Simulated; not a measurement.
**Zr2Br and its competing phases**

All numbers below come from DFT PBE, scalar-relativistic, plane waves, PAW. Settings: cutoff 420 eV, Γ-centred meshes spaced at most about 0.3 Å⁻¹, and about 0.25 Å⁻¹ or finer for metals (2π included), Gaussian smearing. No spin polarisation.

Energies over the elements count from the elements' standard structures at the same level, with no fitted energy shifts. The references include crystalline Br.

Temperature and zero-point effects are left out. Weakly bound directions are ill-defined at this level, which has no dispersion term (ZrBr R-3m). In Zr2Br P4/mmm an odd number of electrons in the primitive cell allows no gap without spin; a larger cell or a magnetic state could open one. A magnetic state wasn't ruled out in cells without spin, among them Zr2Br P4/mmm. The reference form of Br is held partly by dispersion forces, which this level lacks.

The competitors are the elements and 3 reference phases of this chemical system (from databases or known types: ZrBr, ZrBr3, ZrBr4), relaxed at the same level; other known phases may be missing.

The candidate was reached from: Ga2Cu type (P4/mmm).

```cif
data_structure
_symmetry_space_group_name_H-M 'P4/mmm'
_symmetry_Int_Tables_number 123
_cell_length_a 3.2552
_cell_length_b 3.2552
_cell_length_c 6.4050
_cell_angle_alpha 90.000
_cell_angle_beta 90.000
_cell_angle_gamma 90.000
_cell_volume 67.87
loop_
_atom_site_label
_atom_site_type_symbol
_atom_site_symmetry_multiplicity
_atom_site_Wyckoff_symbol
_atom_site_fract_x
_atom_site_fract_y
_atom_site_fract_z
_atom_site_occupancy
Zr1 Zr 2 h 0.50000 0.50000 0.27665 1
Br1 Br 1 a 0.00000 0.00000 0.00000 1
```

Task: Where does it stand against these competitors?

Result: Not stable. Its formation energy is 0.248 eV/atom. The lowest competing mixture at this composition is this:

```tsv
phase	space group	source	share of atoms	ΔE_f (eV/atom)
Zr	-	element	0.3333	-0.0009
ZrBr	R-3m (No. 166)	COD	0.6667	-1.016
```

The lowest database cell of Zr (-0.0009) lies slightly below the reference, hence the non-zero entry.

The mixture lies at -0.678 eV/atom, and the candidate lies 0.93 eV/atom above it. The candidate matches no cell in the subsets of the Crystallography Open Database and the Materials Project at hand. The margin is far too high for a likely synthesis.
